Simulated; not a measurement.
## Polymorphs of BaGaSiCl

All numbers below come from an electronic-structure code, DFT PBE, scalar-relativistic, plane waves, PAW. Settings: cutoff 420 eV, Γ-centred meshes spaced at most about 0.3 Å⁻¹, and about 0.25 Å⁻¹ or finer for metals (2π included), Gaussian smearing. No spin polarisation.

Energies over the elements count from the elements' standard structures at the same level (Cl₂ as a molecule), with no fitted energy shifts.

Temperature and zero-point effects are left out. The comparison covers the computed candidates alone. Weakly bound directions are ill-defined at this level, which has no dispersion term (P3m1), and this can change margins and order among such cells. Kohn–Sham gaps at this level usually fall short of measured ones. The zero gap of P4/nmm at 25.7 Å³/atom, P4/nmm at 27.0 Å³/atom may come from the functional, which often closes small gaps.

Invented guesses were relaxed alike, and ends that match in structure were merged. ΔE counts from the first row. Coordination counts Ba, Ga or Si atoms around Cl (for each partner element, those within 1.25 times its shortest distance or 1.15 times the sum of covalent radii, where it is the nearest in units of that sum or under 1.3).

| # | reached from | type and space group | atoms | Å³/atom | coordination | ΔE (meV/atom) | gap on mesh (eV) |
| --- | --- | --- | --- | --- | --- | --- | --- |
| 1 | CaNiBN type (P4/nmm) | P4/nmm (No. 129) | 8 | 25.7 | Cl 5 | 0 | 0.00 |
| 2 | SmAsRuO type (P4/nmm) | P4/nmm (No. 129) | 8 | 27.0 | Cl 4 | 36 | 0.00 |
| 3 | SrGaGeH type (P3m1) | P3m1 (No. 156) | 4 | 32.5 | Cl 3 | 116 | 0.54 |

The lowest: Space group P4/nmm (No. 129), tetragonal, a = 4.144 Å, c = 11.966 Å. Ba has 5 Cl at 3.27–3.35 Å and 4 Si at 3.57 Å; around Ga lie 4 Si at 2.58 Å and 4 Ga at 2.93 Å; around Si lie 4 Ga at 2.58 Å, 1 Cl at 3.49 Å and 4 Ba at 3.57 Å; Cl has 5 Ba at 3.27–3.35 Å, 1 Si at 3.49 Å, 4 Cl at 3.50 Å and 4 Cl at 4.14 Å. Its energy over the elements is −1.02 eV/atom. Whether it is stable depends on the other phases of the system, which aren't compared here. An observed structure of this formula, if there is one, may be missing.

```cif
data_structure
_symmetry_space_group_name_H-M 'P 1'
_symmetry_Int_Tables_number 1
_cell_length_a 4.1438
_cell_length_b 4.1438
_cell_length_c 11.9662
_cell_angle_alpha 90.000
_cell_angle_beta 90.000
_cell_angle_gamma 90.000
_cell_volume 205.47
loop_
_atom_site_label
_atom_site_type_symbol
_atom_site_fract_x
_atom_site_fract_y
_atom_site_fract_z
_atom_site_occupancy
Ba1 Ba 0.00000 0.50000 0.29979 1
Ba2 Ba 0.50000 0.00000 0.70021 1
Ga1 Ga 0.00000 0.00000 0.00000 1
Ga2 Ga 0.50000 0.50000 0.00000 1
Si1 Si 0.00000 0.50000 0.87121 1
Si2 Si 0.50000 0.00000 0.12879 1
Cl1 Cl 0.00000 0.50000 0.57969 1
Cl2 Cl 0.50000 0.00000 0.42031 1
```

The second: Space group P4/nmm (No. 129), tetragonal, a = 4.763 Å, c = 9.512 Å. Ba is surrounded by 4 Cl at 3.08 Å, 4 Si at 3.68 Å and 5 Ga at 3.78–3.88 Å; Ga is surrounded by 4 Si at 2.61 Å and 5 Ba at 3.78–3.88 Å; Si has 4 Ga at 2.61 Å, 4 Si at 3.37 Å and 4 Ba at 3.68 Å; Cl has 4 Ba at 3.08 Å and 4 Cl at 3.37 Å. Counting Ba, Ga or Si atoms around Cl, the first has Cl 5 and the second has Cl 4. Cells relaxed within their symmetry can be saddle points.

```
Ba Ga Si Cl
1.0
     4.76259    0.00000    0.00000
     0.00000    4.76259    0.00000
     0.00000    0.00000    9.51231
Ba Ga Si Cl
2 2 2 2
Direct
  0.00000 0.50000 0.70537
  0.50000 0.00000 0.29463
  0.00000 0.50000 0.11336
  0.50000 0.00000 0.88663
  0.00000 0.00000 0.00000
  0.50000 0.50000 0.00000
  0.00000 0.00000 0.50000
  0.50000 0.50000 0.50000
```

Some candidate types were left out of the draw beforehand, so a known form may be missing.
